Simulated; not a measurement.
Si:
```cif
data_Si4
_chemical_formula_sum 'Si4'
_space_group_name_H-M_alt 'P63/mmc'
_space_group_IT_number 194
_space_group_name_Hall '-P 6c 2c'
_cell_length_a 3.85192
_cell_length_b 3.85192
_cell_length_c 6.36474
_cell_angle_alpha 90.000
_cell_angle_beta 90.000
_cell_angle_gamma 120.000
loop_
_atom_site_label
_atom_site_type_symbol
_atom_site_symmetry_multiplicity
_atom_site_Wyckoff_symbol
_atom_site_fract_x
_atom_site_fract_y
_atom_site_fract_z
_atom_site_occupancy
Si1 Si 4 f 0.33333 0.66667 0.06292 1
```

Relaxed at zero pressure with DFT-PBE with PAW potentials.

Question: The volume is raised by 9 % and shape and atoms relax at that volume. What pressure results, and how do the axes share the change?

Answer: -6.3 GPa; a 2.9 %, b 2.9 %, c 2.8 %; the energy rises by 39 meV/atom.

Question: The gap sampled on the k-mesh is 0.45 eV before. And after?

Answer: 0.61 eV.

Question: Give the new structure.

Answer: 
Space group P6₃/mmc (No. 194); a = 3.9654 Å, b = 3.9654 Å, c = 6.5460 Å, α = 90.00°, β = 90.00°, γ = 120.00°

```json
[
 {"atom": "Si", "site": "4f", "symmetry": "3m.", "x": "0.3333", "y": "0.6667", "z": "0.0626"}
]
```

The phase is kept; no other phase was compared at this pressure.

Space group P6_3/mmc. The workflow started from a Materials Project entry (that database holds measured and hypothetical structures alike); the Crystallography Open Database copy checked does not list it. It is not the phase usual at ambient conditions (space group No. 227). The cell was relaxed with PBE under the symmetry of its start; its stability against distortions is not shown here.

Potentials: the later of the program's two PAW sets.
